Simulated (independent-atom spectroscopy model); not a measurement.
Simulated survey. Each area is atoms × Dirac-Hartree-Slater cross section × dipole angular factor (unpolarised light) × TPP-2M mean free path, with flat transmission and tabulated elemental binding energies, so there are no chemical shifts. The TPP-2M gap parameter is set to 0, which shortens the paths if the solid is an insulator. Listed are full shells bound by more than 14 eV, with kinetic energy above 150 eV and area above 1 % of the strongest (a doublet is listed only if both partners pass the cuts on binding and kinetic energy, and then whole if its stronger partner passes 1 %); Auger lines and the 2s levels of N, O and F are left out, and shallow levels are bands in real solids. Conditions: photon energy 1253.6 eV, 60° between source and analyser; density 2.622 g/cm³.

Question: Every element of the compound shows at least one peak. Which elements are present, and in what ratio?

| binding energy (eV) | relative intensity |
| --- | --- |
| 15.3 | 12.0 |
| 16.3 | 6.2 |
| 30.5 | 7.0 |
| 112.0 | 79.7 |
| 113.0 | 54.7 |
| 162.5 | 83.8 |
| 163.6 | 42.7 |
| 230.9 | 93.1 |
| 239.1 | 100.0 |
| 248.7 | 50.9 |
| 326.7 | 40.1 |

In this model the signal per atom, relative to the largest, is 1.00 for the peak at 239.1, 0.372 for the peak at 230.9.

Answer: Rb₂S₅. Assignments: 15.3 Rb 4p3/2, 16.3 Rb 4p1/2, 30.5 Rb 4s, 112.0 Rb 3d5/2, 113.0 Rb 3d3/2, 162.5 S 2p3/2, 163.6 S 2p1/2, 230.9 S 2s, 239.1 Rb 3p3/2, 248.7 Rb 3p1/2, 326.7 Rb 3s. Intensity over signal per atom gives Rb 100.0/1.00 ≈ 100, S 93.1/0.372 ≈ 250, in the ratio 2 : 5.
